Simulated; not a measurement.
The calculation used DFT PBE, scalar-relativistic, plane waves, PAW, and for the lanthanide a 4f-in-core norm-conserving potential. All cells share a 690 eV cutoff and Γ-centred k meshes spaced about 0.3 Å⁻¹ or finer (0.25 for metals, 2π included). No spin polarisation in the final relaxations.

These are static total energies at zero pressure. All come from trial cells, and lower structures may exist.

Question: Order these relaxed structures of TbZn by energy, lowest first, with the energy over the lowest of them.
A.

```cif
data_structure
_symmetry_space_group_name_H-M 'R-3m:H'
_symmetry_Int_Tables_number 166
_cell_length_a 3.6282
_cell_length_b 3.6282
_cell_length_c 13.3004
_cell_angle_alpha 90.000
_cell_angle_beta 90.000
_cell_angle_gamma 120.000
_cell_volume 151.63
loop_
_atom_site_label
_atom_site_type_symbol
_atom_site_symmetry_multiplicity
_atom_site_Wyckoff_symbol
_atom_site_fract_x
_atom_site_fract_y
_atom_site_fract_z
_atom_site_occupancy
Tb1 Tb 3 b 0.66667 0.33333 0.83333 1
Zn1 Zn 3 a 0.00000 0.00000 0.00000 1
```

B.

```cif
data_structure
_symmetry_space_group_name_H-M 'P-6m2'
_symmetry_Int_Tables_number 187
_cell_length_a 3.5192
_cell_length_b 3.5192
_cell_length_c 4.6158
_cell_angle_alpha 90.000
_cell_angle_beta 90.000
_cell_angle_gamma 120.000
_cell_volume 49.51
loop_
_atom_site_label
_atom_site_type_symbol
_atom_site_symmetry_multiplicity
_atom_site_Wyckoff_symbol
_atom_site_fract_x
_atom_site_fract_y
_atom_site_fract_z
_atom_site_occupancy
Tb1 Tb 1 a 0.00000 0.00000 0.00000 1
Zn1 Zn 1 d 0.33333 0.66667 0.50000 1
```

C.

```cif
data_structure
_symmetry_space_group_name_H-M 'Pm-3m'
_symmetry_Int_Tables_number 221
_cell_length_a 3.5720
_cell_length_b 3.5720
_cell_length_c 3.5720
_cell_angle_alpha 90.000
_cell_angle_beta 90.000
_cell_angle_gamma 90.000
_cell_volume 45.58
loop_
_atom_site_label
_atom_site_type_symbol
_atom_site_symmetry_multiplicity
_atom_site_Wyckoff_symbol
_atom_site_fract_x
_atom_site_fract_y
_atom_site_fract_z
_atom_site_occupancy
Tb1 Tb 1 b 0.50000 0.50000 0.50000 1
Zn1 Zn 1 a 0.00000 0.00000 0.00000 1
```

Answer: C (0 meV/atom), A (220 meV/atom), B (291 meV/atom). Forms: C caesium chloride type, Pm-3m; A CuPt (L1_1) type, R-3m; B P-6m2. Counting all near atoms (those within 1.25 times the shortest distance at each site; a plus sign parts nearer from farther groups): C has Tb 8+6, Zn 8+6; A has Tb 6+6, Zn 6+6; B has Tb 6+6, Zn 6+6.

With atoms moved at random, Pm-3m came back. Without a clear test, and held by symmetry: R-3m and P-6m2. The Pm-3m cell has the structure into which a cell as deposited in COD relaxes. Some structure types and database cells were kept out of the candidates from the start, so a known form may be missing.

The lanthanide is trivalent by construction, without f bands, f moments or other valences.

Cost: 8 of the runs behind this (PBE cell relaxation; inputs of 2 atoms) took 32 s to 3.7 min of wall time each (median 80 s), on one thread of Intel Xeon at 2.5 GHz (Skylake/Cascade Lake). Launch command: `dft run input.yaml --threads 1 --pin off --max-ram 2816MiB --backend cpu --events-out ev --progress --plain --runs-dir out`. The hosts were shared, and the program was a development build.
